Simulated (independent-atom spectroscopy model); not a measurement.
# X-ray reflectivity of AlAs / ZrN / SrTiO₃ / GaAs

Simulated: specular X-ray reflectivity by Parratt recursion with Névot-Croce roughness and Henke factors; no beam divergence or background; θ is the grazing angle of incidence, not 2θ. Photon energy 8047.8 eV; layers from the top.

```
 layer  density (g/cm³)  thickness (nm)  roughness of its top (nm)
  AlAs             3.52            36.7                       0.32
   ZrN             7.08            2.34                       0.78
SrTiO₃             4.72             3.5                       0.42
  GaAs             5.32       substrate                       0.38
```

| θ (°) | log₁₀ R |
| --- | --- |
| 0.07 | -0.01 |
| 0.09 | -0.01 |
| 0.11 | -0.01 |
| 0.13 | -0.01 |
| 0.15 | -0.02 |
| 0.17 | -0.02 |
| 0.19 | -0.03 |
| 0.21 | -0.04 |
| 0.23 | -0.05 |
| 0.25 | -0.09 |
| 0.27 | -0.60 |
| 0.29 | -0.23 |
| 0.31 | -0.66 |
| 0.33 | -1.60 |
| 0.35 | -0.97 |
| 0.37 | -1.06 |
| 0.39 | -1.60 |
| 0.41 | -3.75 |
| 0.43 | -1.70 |
| 0.45 | -1.44 |
| 0.47 | -1.57 |
| 0.49 | -2.15 |
| 0.51 | -3.46 |
| 0.53 | -2.06 |
| 0.55 | -1.78 |
| 0.57 | -1.86 |
| 0.59 | -2.31 |
| 0.61 | -3.59 |
| 0.63 | -2.50 |
| 0.65 | -2.11 |
| 0.67 | -2.09 |
| 0.69 | -2.39 |
| 0.71 | -3.23 |
| 0.73 | -3.11 |
| 0.75 | -2.49 |
| 0.77 | -2.34 |
| 0.79 | -2.49 |
| 0.81 | -3.01 |
| 0.83 | -3.98 |
| 0.85 | -3.00 |

The reflectivity stays below one half from 0.31° on. Away from its ends the grid shows 7 minima deeper than 0.02 in log₁₀ R, and log₁₀ R is -3.0 at 0.85°.
